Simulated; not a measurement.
YbNb2W3: balancing the decomposition

All numbers below come from DFT PBE, scalar-relativistic, plane waves, PAW. All cells share a 420 eV cutoff and Γ-centred k meshes spaced at most about 0.3 Å⁻¹ (about 0.25 or finer for metals, 2π included). No spin polarisation.

The zero of energy is the elements' standard structures at the same level; no fitted shifts are applied.

All energies are static (0 K, no zero-point motion). Spin–orbit coupling, which can matter for W, is left out. The 4f shell of Yb is treated without a Hubbard U.

A trial structure of YbNb2W3 (reached from: DyB2Rh3 type (P6/mmm); relaxed: space group P6/mmm (No. 191), a = 5.596 Å, c = 4.448 Å) has a formation energy of 0.400 eV/atom. At its composition the lowest mixture among the elements and 2 reference phases computed alike (others may be missing) consists of these:

| phase | source | ΔE_f (eV/atom) |
| --- | --- | --- |
| Yb (solid) | element | 0.000 |
| W (solid) | element | 0.000 |
| NbW (Cmmm) | Materials Project | -0.049 |

**Question.** Write the balanced decomposition and find its energy per atom, per formula unit and per mole of formula units.

**Answer.** Balancing Yb, Nb and W gives YbNb2W3 → Yb + W + 2 NbW. The left side holds 6 atoms, and the products take 1/6 (Yb), 1/6 (W) and 4/6 (NbW) of them. The mixture therefore lies at 1/6 × (0.000) + 1/6 × (0.000) + 4/6 × (-0.049) = -0.033 eV/atom. The reaction energy is -0.033 − (0.400) = -0.433 eV/atom. Times 6 atoms that is -2.598 eV per YbNb2W3, and times 96.485 it is -251 kJ per mole of YbNb2W3. Decomposition is downhill, so the trial structure is unstable against this mixture.
